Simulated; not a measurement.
Here is the system:

Starting cell, PbS (rock salt):

```
PbS
1.0
    0.00000     6.00918     6.00918
    3.00459     3.00459     6.00918
    3.00459     3.00459     0.00000
Pb S
2 2
Direct
  0.00000   0.00000   0.00000
  0.50000   0.00000   0.00000
  0.00000   0.50000   0.50000
  0.50000   0.50000   0.50000
```

A phonon eigenvector at X = (0.5, 0.5, 0.0) is frozen into this cell: atom i moves by Q times the vector below, so Q is the largest atomic displacement, in Å. The cell is held. It is one choice among 2 degenerate patterns. (q is in reciprocal vectors of the primitive cell; the cell shown is doubled to hold the pattern.)

```json
[
 {"atom": "Pb1", "x": "0.000", "y": "-1.000", "z": "0.000"},
 {"atom": "Pb2", "x": "0.000", "y": "1.000", "z": "0.000"},
 {"atom": "S3", "x": "0.000", "y": "-0.088", "z": "0.000"},
 {"atom": "S4", "x": "0.000", "y": "0.088", "z": "0.000"}
]
```

The numbers are results of PBE (plane waves to 420 eV, PAW, scalar-relativistic), not measurements. k mesh 10×10×10 (Γ-centred), Fermi-Dirac smearing 0.05 eV. E stands for the smeared free energy. PbS was relaxed with its symmetry unable to fall. Spin-orbit coupling is left out, though Pb is heavy. The relaxation of PbS began in P3_121 and ended in this group. The zero of ΔE is the undisplaced structure.

The scan covers Q from -0.100 to 0.100 Å in 13 points.

### Question
Which space group does the distorted structure have?

### Answer
Cmcm (No. 63), lowered from Fm-3m.

### Question
What is the energy change at Q = 0.100 Å?

### Answer
10.8 meV/cell.

### Question
What harmonic wavenumber does the curvature at Q = 0 give?

### Answer
36 cm⁻¹.

(A displaced cell: forces are minus the slopes of the energy, force constants its curvatures, and phonons follow from these.)
